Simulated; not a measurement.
A run. Input:

Input:
```yaml
crystal:
  lattice:
    - [3.2958228755, 0.0, 0.0]
    - [-1.6479114377, 2.8542663365, 0.0]
    - [0.0, 0.0, 4.0141264052]
  atoms:
    - { symbol: Li, position: [0.3333333333, 0.6666666667, 0.75] }
    - { symbol: F, position: [0.6666666667, 0.3333333333, 0.75] }
    - { symbol: F, position: [0.3333333333, 0.6666666667, 0.25] }
    - { symbol: Li, position: [0.6666666667, 0.3333333333, 0.25] }
kpoints:
  mp_grid: { grid: [8, 8, 6] }
basis: { xc_grid: 2 }
hamiltonian:
  xc: pbesol
  pseudopotentials: { paw: { folder: ./paw }, kind: paw }
scf:
  occupations: { method: fixed }
output:
  optics: { e_range: [0.0, 15.0], de: 0.05, sigma: 0.1, bands: { spectra_wanted_up_to: 12 eV } }
```

Output (shortened):

```
output.optics: the spectra are integrated over the Brillouin zone by k·p interpolation around the k-points, where levels, occupations, output.optics.sigma and …
Pseudopotential: Li, paw, valence charge 3
Pseudopotential: F, paw, valence charge 7
Functional definition: PBEsol
Crystal: 4 atoms, lattice volume = 37.762 Å³
Basis set: ecut = 420 eV, 745 PW (Γ), exchange–correlation on 48×48×54 points (8 copies of the dense FFT grid, shifted against one another)
Bands: 14, of which v1, the nominal top of the filled ones, is band 10 counted from 1 (9 counted from 0)
Symmetry: 24 space group operations
Space group: P63/mmc (ITA 194), of the structure as read, at distance tolerance 3.4e-5 Å
k-points: 40 of 384
SCF iter   1: F=—  HF=-2012.931924 eV  |F-HF|=—  |Δ(HF+E_count)|=         —  Δρ=5.76e-2  dr2=8.26e-1  ethr=3.10e-3  ⟨swp⟩=4.0  Hψ=2598  notcnv=0  defer=56
preconditioner: auto → none
SCF iter   2: F=—  HF=-2013.006209 eV  |F-HF|=—  |Δ(HF+E_count)|=   7.43e-2  Δρ=2.82e-2  dr2=2.01e-1  ethr=3.10e-3  ⟨swp⟩=2.0  Hψ=974  notcnv=0  defer=66
SCF iter   3: F=—  HF=-2013.083364 eV  |F-HF|=—  |Δ(HF+E_count)|=   7.72e-2  Δρ=2.18e-2  dr2=9.48e-2  ethr=1.00e-3  ⟨swp⟩=2.0  Hψ=963  notcnv=0  defer=77
SCF iter   4: F=—  HF=-2013.056774 eV  |F-HF|=—  |Δ(HF+E_count)|=   2.66e-2  Δρ=1.05e-3  dr2=3.38e-4  ethr=4.74e-4  ⟨swp⟩=2.0  Hψ=878  notcnv=0  defer=79
SCF iter   5: F=—  HF=-2013.057090 eV  |F-HF|=—  |Δ(HF+E_count)|=   3.15e-4  Δρ=3.12e-4  dr2=2.16e-5  ethr=1.69e-6  ⟨swp⟩=2.0  Hψ=1041  notcnv=0  defer=79
SCF iter   6: F=—  HF=-2013.057177 eV  |F-HF|=—  |Δ(HF+E_count)|=   8.70e-5  Δρ=4.33e-5  dr2=4.16e-7  ethr=1.08e-7  ⟨swp⟩=2.4  Hψ=837  notcnv=0  defer=1
SCF iter   7: F=—  HF=-2013.057177 eV  |F-HF|=—  |Δ(HF+E_count)|=   3.16e-7  Δρ=3.63e-6  dr2=2.66e-9  ethr=2.08e-9  ⟨swp⟩=2.0  Hψ=759  notcnv=0
SCF iter   8: F=-2013.057177 eV  HF=-2013.057177 eV  |F-HF|=2.96e-12  |Δ(HF+E_count)|=   1.94e-9  Δρ=1.79e-7  dr2=8.55e-12  ethr=1.00e-12  ⟨swp⟩=3.0  Hψ=2416  notcnv=0
SCF 1 converged in 8 iterations: F = -2013.057177 eV  dr2 = 8.55e-12
NSCF: frozen V_eff on 40 k-points
Optics k sum: 0 of 40 k-points
Optics k sum: 2 of 40 k-points
Optics k sum: 4 of 40 k-points
Optics k sum: 6 of 40 k-points
Optics k sum: 8 of 40 k-points
Optics k sum: 10 of 40 k-points
Optics k sum: 12 of 40 k-points
Optics k sum: 14 of 40 k-points
Optics k sum: 16 of 40 k-points
Optics k sum: 18 of 40 k-points
Optics k sum: 20 of 40 k-points
Optics k sum: 22 of 40 k-points
Optics k sum: 24 of 40 k-points
Optics k sum: 26 of 40 k-points
Optics k sum: 28 of 40 k-points
Optics k sum: 30 of 40 k-points
Optics k sum: 32 of 40 k-points
Optics k sum: 34 of 40 k-points
Optics k sum: 36 of 40 k-points
Optics k sum: 38 of 40 k-points
Optics k sum: 40 of 40 k-points
Optics k sum: 0 of 40 k-points
Optics k sum: 2 of 40 k-points
Optics k sum: 4 of 40 k-points
Optics k sum: 6 of 40 k-points
Optics k sum: 8 of 40 k-points
Optics k sum: 10 of 40 k-points
Optics k sum: 12 of 40 k-points
Optics k sum: 14 of 40 k-points
Optics k sum: 16 of 40 k-points
Optics k sum: 18 of 40 k-points
Optics k sum: 20 of 40 k-points
Optics k sum: 22 of 40 k-points
Optics k sum: 24 of 40 k-points
Optics k sum: 26 of 40 k-points
Optics k sum: 28 of 40 k-points
Optics k sum: 30 of 40 k-points
Optics k sum: 32 of 40 k-points
Optics k sum: 34 of 40 k-points
Optics k sum: 36 of 40 k-points
Optics k sum: 38 of 40 k-points
Optics k sum: 40 of 40 k-points
NSCF: frozen V_eff on 1 k-points
NSCF: frozen V_eff on 1 k-points
output.optics: what the bands over the 20 summed would add to eps1, eps2 and the energy-loss function is held between a lower and an upper bound (8 Lanczos …
SCF converged after 8 iterations
Free energy (F): -2013.057177 eV
Harris-Foulkes:  -2013.057177 eV  (|F-HF|=2.96e-12)
Internal energy: -2013.057177 eV  (E = F + TS)
E sigma→0 (E₀):  -2013.057177 eV
Fermi energy:    -0.226527 eV
--- Per-component energies (eV) ---
  E_band       = -257.728013
  E_kinetic    = 431.101055
  E_local      = -1471.786103  (includes V_loc(G=0)·N_el)
  E_nonlocal   = 136.442207
  E_hartree    = 523.346487
  E_xc         = -171.374493
  E_vxc        = -221.336528  (∫ρ·V_xc dr)
  E_paw        = -441.889932  (= ΣΔE_a)
  E_vpaw       = -178.843422  (= ΣTr[D̂ρ^β])
  E_aug_tail   = 0.001887  (compensation charges beyond the density's cutoff)
  E_ewald      = -1018.983171
  E_core_change = 0.084885  (= ΣΔE_core)
  E_smearing   =  0.000000  (= −TS)
  E_closure    =  0.000000  (closes the sum)
  Σ components = -2013.057177   (vs F -2013.057177, Δ=0.00e0)
  [band-id]    e_kinetic+e_local+e_nonlocal+2·e_hartree+e_vxc+e_vpaw+e_augmentation_tail = -257.727930   (vs E_band -257.728013, Δ=8.33e-5)
--- Band table (eV; the first three rows and the last of 40) ---
  k-point 0: bands = ["-40.3943", "-40.3103", "-19.9817", "-19.3260", "-3.1075", "-1.4869", "-1.4869", "-0.6930", "-0.6930", "-0.2265", "7.3609", "14.2989", "15.9614", "16.2435"]
  k-point 1: bands = ["-40.3883", "-40.3156", "-19.9483", "-19.3820", "-2.8938", "-1.4320", "-1.4320", "-0.7440", "-0.7440", "-0.4003", "7.6711", "13.1827", "16.1998", "16.1998"]
  k-point 2: bands = ["-40.3724", "-40.3304", "-19.8500", "-19.5249", "-2.3255", "-1.2830", "-1.2830", "-0.8869", "-0.8850", "-0.8850", "8.5494", "11.4826", "16.1996", "16.1996"]
  k-point 39: bands = ["-40.3362", "-40.3362", "-19.6811", "-19.6811", "-2.2686", "-2.2686", "-1.9112", "-1.9112", "-0.3683", "-0.3683", "11.4709", "11.4709", "13.5100", "13.5100"]
```

Cost: very roughly 29 core-seconds on shared cores.

Space group P6_3/mmc. The start of the workflow was typed in or built on a structure type; neither database checked (COD, Materials Project) lists it. It is not the phase usual at ambient conditions (space group No. 225). The PBEsol relaxation kept the symmetry of its start; its stability against distortions is not shown here.

Potentials: the earlier of the program's two PAW sets. The files were generated under PBE; for other functionals the program regenerates the frozen cores, and for LDA and PBEsol the local potential too.

The program is a plane-wave DFT code.
